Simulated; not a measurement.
With DFT-PBE with PAW potentials, ZrGeTe in the tetragonal phase (P4/nmm; Zr on 2c, Ge on 2a, Te on 2c) relaxes to a = 3.782 Å, c = 9.827 Å. Against the elements it lies at -0.80 eV/atom, with no fitted shifts.

Electronic character: metallic (no gap).

The first step of the workflow began from a Materials Project structure, measured or hypothetical; the Crystallography Open Database files this formula in space group No. 129, but the cells were not matched. Its standing as an ambient phase is unchecked. The PBE relaxation kept the symmetry of its start; its stability against distortions is not shown here. No spin polarisation was allowed. A crystal of weakly bound layers computed without a dispersion correction: the cell and the soft elastic constants depend strongly on that. The references are the lowest solids computed at this level, not always the standard phases. Spin–orbit coupling is left out wherever it is not named.

Potentials: the later of the program's two PAW sets.
